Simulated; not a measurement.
Li$_{2}$S (anti-fluorite, space group No. 225) under volume change, PBE (plane waves, PAW), scaled uniformly.

```csv
V (Å³/atom),E − E(relaxed) (meV/atom),P (GPa),gap on the k-mesh (eV)
14.086,18.6,4.60,3.32
14.550,…,…,…
15.014,…,…,…
15.479,0.0,0.00,3.39
15.943,1.7,-1.13,3.41
16.407,6.4,-2.12,3.42
16.872,13.8,-2.97,3.44
```

**Question.** What belongs in the gaps?

**Answer.** 
- 14.550, E − E(relaxed) (meV/atom): 7.8
- 14.550, P (GPa): 2.84
- 14.550, gap on the k-mesh (eV): 3.35
- 15.014, E − E(relaxed) (meV/atom): 1.9
- 15.014, P (GPa): 1.32
- 15.014, gap on the k-mesh (eV): 3.37

**Question.** What does a third-order Birch–Murnaghan fit give for V₀, B₀ and B′?

**Answer.** V₀ = 15.48 Å³/atom, B₀ = 40.7 GPa, B′ = 3.9.

**Question.** How does the gap respond to pressure near equilibrium?

**Answer.** dE_g/d ln V ≈ 0.6 eV, so dE_g/dP = −(dE_g/d ln V)/B₀ ≈ -15 meV/GPa (for the gap sampled on this mesh).

Space group Fm-3m (anti-fluorite). The PBE relaxation kept the symmetry of its start.

Potentials: the later of the program's two PAW sets.
